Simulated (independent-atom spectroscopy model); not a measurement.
Model calculation of the refractive index n = 1 − δ + i β from Henke atomic scattering factors, independent atoms; the tables cover 30 eV to 30 keV.

The intended calculation: Ti₈C₅, density 4.575 g/cm³, photon energy 929.7 eV.

**Question.** This was typed. What does the program do?

```yaml
formula: Ti8C5
density: 4575   # g/cm3
photon_energy: 929.7   # eV
```

**Answer.** It runs and returns δ = 9.892e-01, β = 3.084e-01. The density was typed in kg/m³, 1000 times too large, and δ and β scale with it. The sound input gives δ = 9.892e-04 and β = 3.084e-04.
